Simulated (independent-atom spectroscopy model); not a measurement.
# X-ray reflectivity of V / Si

Calculated: specular X-ray reflectivity by Parratt recursion with Névot-Croce roughness and Henke factors; no beam divergence or background; θ is the grazing angle of incidence, not 2θ. Photon energy 8047.8 eV; layers from the top.

| layer | density (g/cm³) | thickness (nm) | roughness of its top (nm) |
| --- | --- | --- | --- |
| V | 5.6 | 2.47 | 0.73 |
| Si | 2.33 | substrate | 0.82 |

```
θ (°)  log₁₀ R
  0.1    -0.03
 0.15    -0.05
  0.2    -0.08
 0.25    -0.68
  0.3    -1.05
 0.35    -1.29
  0.4    -1.48
 0.45    -1.65
  0.5    -1.81
 0.55    -1.95
  0.6    -2.09
 0.65    -2.23
  0.7    -2.36
 0.75    -2.50
  0.8    -2.63
 0.85    -2.77
  0.9    -2.91
 0.95    -3.05
    1    -3.20
 1.05    -3.35
  1.1    -3.50
 1.15    -3.66
  1.2    -3.82
 1.25    -3.99
  1.3    -4.17
 1.35    -4.35
  1.4    -4.53
 1.45    -4.72
  1.5    -4.92
 1.55    -5.12
  1.6    -5.31
 1.65    -5.51
  1.7    -5.69
 1.75    -5.86
  1.8    -6.01
 1.85    -6.14
  1.9    -6.24
 1.95    -6.34
    2    -6.42
 2.05    -6.51
  2.1    -6.59
 2.15    -6.68
  2.2    -6.78
 2.25    -6.88
  2.3    -6.99
 2.35    -7.11
  2.4    -7.23
 2.45    -7.36
  2.5    -7.49
 2.55    -7.64
```

The reflectivity stays below one half from 0.25° on. Away from its ends the grid shows no minima deeper than 0.02 in log₁₀ R, and log₁₀ R is -7.6 at 2.55°.
